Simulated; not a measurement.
LaC:
```xyz
2
Lattice="0.0000 2.7153 2.7153 2.7153 0.0000 2.7153 2.7153 2.7153 0.0000" Properties=species:S:1:pos:R:3 pbc="T T T"
La     0.0000     0.0000     0.0000
C      2.7153     2.7153     2.7153
```

Relaxed with PBE. Special points in fractions of this cell's reciprocal vectors: Γ (0.000, 0.000, 0.000); X (0.500, 0.000, 0.500); U (0.625, 0.250, 0.625); K (0.375, 0.375, 0.750); L (0.500, 0.500, 0.500); W (0.500, 0.250, 0.750).

List the band energies nearest the Fermi level at these points for the unnamed program at the PBE level (PAW).

In eV from the Fermi level; about four levels below and three above (degenerate sets whole), none deeper than 8.9 eV; points with the same levels are listed once.

```
k                    below                above
-  -----------------------  -------------------
Γ                    -8.68       0.48 0.48 0.48
X                    -8.61  0.07 0.64 0.68 0.68
U        -7.98 -0.88 -0.25       0.29 1.86 3.46
L  -6.66 -2.63 -1.34 -1.34       3.20 3.45 3.45
W              -7.90 -1.14  0.09 0.09 2.73 2.73
```

Space group Fm-3m (rock salt). The start of the workflow was typed in or built on a structure type; neither database checked (COD, Materials Project) lists it. Whether it is the stable phase at ambient conditions was not checked. The cell was relaxed with PBE under the symmetry of its start; its stability against distortions is not shown here. Its formation energy is positive at this level, so the cell may be metastable or incomplete. Scalar-relativistic: spin–orbit coupling is off unless named, which matters more the heavier the elements.

Potentials: the earlier of the program's two PAW sets.
